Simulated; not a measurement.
Ti₂CO₂:
```
CELL_PARAMETERS angstrom
      3.02944     0.00000     0.00000
     -1.51472     2.62357     0.00000
      0.00000     0.00000    35.00000
ATOMIC_POSITIONS crystal
  O  0.33333 0.66667 0.43677
  Ti 0.66667 0.33333 0.46267
  C  0.00000 0.00000 0.50000
  Ti 0.33333 0.66667 0.53733
  O  0.66667 0.33333 0.56323
```
The layer is periodic in x and y and isolated along z.

Relaxed with PBE. Independent particles, no excitons; A = (ω/c) L ε₂ for a thin sheet at normal incidence, 0.1 eV broadening.

### Question
Tabulate the absorbance from PBE in a plane-wave PAW code.

### Answer


```csv
E (eV),A xx (%)
0.2,0.0
0.4,0.0
0.6,1.0
0.8,3.5
1.0,3.4
1.2,3.8
1.4,4.7
1.6,7.7
1.8,11.1
2.0,22.7
2.2,16.2
2.4,11.0
2.6,8.3
2.8,6.7
3.0,6.1
3.2,6.1
3.4,6.4
3.6,8.8
3.8,10.8
4.0,13.1
4.2,16.5
4.4,22.1
4.6,15.6
4.8,12.8
5.0,12.0
5.2,21.8
5.4,24.1
5.6,16.0
5.8,14.8
6.0,17.6
6.2,22.6
6.4,27.7
6.6,19.2
6.8,20.2
7.0,20.0
7.2,14.6
7.4,9.0
7.6,13.7
7.8,13.7
8.0,11.1
```

Space group P-3m1 (M2XT2 MXene (fcc sites)-type). The layer was typed in or built on a layer type; whether it exists free-standing was not checked. Symmetry was held in the PBE relaxation; whether a distortion lowers the energy is not shown. No spin polarisation was allowed.

Potentials: the later of the program's two PAW sets.
